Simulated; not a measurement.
Ag (hcp (Mg type), space group No. 194) at seven volumes, PBEsol in a plane-wave PAW code, shape and atoms relaxed at each. One row is withheld.

```tsv
V (Å³/atom)	P (GPa)
15.191	14.53
15.692	8.70
16.193	?
16.693	0.00
17.194	-3.21
17.695	-5.83
18.196	-7.94
```

### Question
Fit the shown pressures and predict the withheld one.

### Answer
Third-order Birch–Murnaghan: P = (3/2)B₀(x^(7/2) − x^(5/2))[1 + (3/4)(B′ − 4)(x − 1)] with x = (V₀/V)^(2/3). Least squares on the six rows gives V₀ = 16.693 Å³/atom, B₀ = 117.9 GPa, B′ = 5.70. At V = 16.193, x = 1.0205 and P = 3.91 GPa. The run itself gave 3.92 GPa.

Space group P6_3/mmc (hcp (Mg type)). The workflow started from a Materials Project entry (that database holds measured and hypothetical structures alike); the Crystallography Open Database files this formula in space group No. 194, but the cells were not matched. It is not the phase usual at ambient conditions (space group No. 225). The cell was relaxed with PBEsol under the symmetry of its start; whether a distortion lowers the energy is not shown. No spin polarisation was allowed.

Potentials: the earlier of the program's two PAW sets. The files were generated under PBE; for other functionals the program regenerates the frozen cores, and for LDA and PBEsol the local potential too.
